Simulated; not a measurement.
Input:

Mn₃CuN:
```yaml
crystal:
  lattice:
    - [3.93115, 0.00000, 0.00000]
    - [0.00000, 3.93115, 0.00000]
    - [0.00000, 0.00000, 3.93115]
  atoms:
    - { symbol: Mn, position: [0.00000, 0.50000, 0.50000] }
    - { symbol: Mn, position: [0.50000, 0.00000, 0.50000] }
    - { symbol: Mn, position: [0.50000, 0.50000, 0.00000] }
    - { symbol: Cu, position: [0.00000, 0.00000, 0.00000] }
    - { symbol: N, position: [0.50000, 0.50000, 0.50000] }
```
The run is spin-polarised.

This is the r²SCAN-relaxed structure.

All from the unnamed program at the r²SCAN level (PAW), unless another level is named. Estimate the magnetic order.

ferromagnetic.

Predict the Bader charges.

Mn +0.79, Cu -0.69, N -1.68 e.

Space group Pm-3m (anti-perovskite). The first step of the workflow began from a Materials Project structure, measured or hypothetical; the Crystallography Open Database copy checked does not list it. Whether it is the stable phase at ambient conditions was not checked. The cell was relaxed with r²SCAN under the symmetry of its start; whether a distortion lowers the energy is not shown. Spin order of the final state: ferromagnetic, chosen from 4 collinear starts compared on coarse meshes (ties went to the first, and starts can fall back to one state), not a proven ground state. The program gave a warning on the electronic state, which may not be the lowest. No Hubbard U is applied. For itinerant 3d metals, meta-GGAs of the SCAN family and hybrids are commonly reported to give too large moments.

Potentials: the later of the program's two PAW sets.
